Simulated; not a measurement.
Given:

MgCdS₂:
Space group P4/mmm (No. 123); a = 3.7819 Å, b = 3.7819 Å, c = 5.3537 Å, α = 90.00°, β = 90.00°, γ = 90.00°

```csv
atom,site,symmetry,x,y,z
Mg,1d,4/mmm,0.5000,0.5000,0.5000
Cd,1a,4/mmm,0.0000,0.0000,0.0000
S,1b,4/mmm,0.0000,0.0000,0.5000
S,1c,4/mmm,0.5000,0.5000,0.0000
```

This is the r²SCAN-relaxed structure.

Q: All from the unnamed program at the r²SCAN level (PAW), unless another level is named. Predict the Bader charges.

A: Mg +1.71, Cd +1.02, S -1.48 to -1.25 e.

Q: Next, the Born charges (a third of the trace)?

A: Mg +2.40, Cd +2.81, S -2.68 to -2.53 e.

Q: Give the static dielectric constant ε0 (ions relaxed, cell fixed).

A: 22.4 (xx = yy), 23.7 (zz).

Q: What about the electronic dielectric constant ε∞ (DFPT)?

A: 6.31 (xx = yy), 6.34 (zz).

The workflow started from a Materials Project entry (that database holds measured and hypothetical structures alike); the Crystallography Open Database copy checked does not list it. With Mg and Cd taken as one species the cell has the higher symmetry Fm-3m, so it may be an ordered model of a mixed-site phase. Whether it is the stable phase at ambient conditions was not checked. The cell was relaxed with r²SCAN under the symmetry of its start; of distortions, only those at the zone centre were tested. Scalar-relativistic: spin–orbit coupling is off unless named, which matters more the heavier the elements.

Potentials: the later of the program's two PAW sets.
